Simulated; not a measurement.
## Two-dimensional Ge$_{2}$H, first-principles data

Ge2H:
```
Ge2H
1.0
    3.99750     0.00000     0.00000
   -1.99875     3.46194     0.00000
    0.00000     0.00000    40.00000
Ge H
4 2
Direct
  0.66667   0.33333   0.45004
  0.00000   0.00000   0.46957
  0.00000   0.00000   0.53043
  0.33333   0.66667   0.54996
  0.66667   0.33333   0.41155
  0.33333   0.66667   0.58845
```
The layer is periodic in x and y and isolated along z.

Method: r²SCAN+D4 (plane waves, PAW). Lattice and atoms are relaxed at this level; other levels are named.

Structure:

```json
{
  "In-plane lattice": "a = 3.997 Å",
  "distance_between_the_outermost_nuclei": "7.08 Å"
}
```

Electronic structure:

```json
{
 "band_gap": "1.06 eV (direct)",
 "valence_band_maximum": "at Γ",
 "conduction_band_minimum": "at Γ",
 "Ionisation potential (Kohn–Sham)": "4.71 eV",
 "Electron affinity (Kohn–Sham)": "3.64 eV",
 "Electron effective mass, in the valley at Γ": "0.079 mₑ",
 "Hole effective mass, in the valley at Γ": "band 1: 0.57 mₑ; band 2: 0.060 mₑ",
 "Electron effective mass with spin–orbit coupling, in the valley at Γ": "0.078 mₑ",
 "Hole effective mass with spin–orbit coupling, in the valley at Γ": "0.10 mₑ",
 "Gap with spin–orbit coupling": "0.97 eV",
 "HSE06 gap on the r²SCAN+D4 cell": "1.45 eV",
 "HSE06 ionisation potential": "4.88 eV"
}
```

Charges:

```json
{
  "bader_charges": "Ge 0.00 to +0.32, H -0.31 e"
}
```

Space group P-3m1 (diamond (111) sheet of 2 bilayers). The layer was typed in or built on a layer type; whether it exists free-standing was not checked. The cell was relaxed with r²SCAN+D4 under the symmetry of its start; its stability against distortions is not shown here. Scalar-relativistic: spin–orbit coupling is off unless named, which matters more the heavier the elements.

Potentials: the later of the program's two PAW sets.
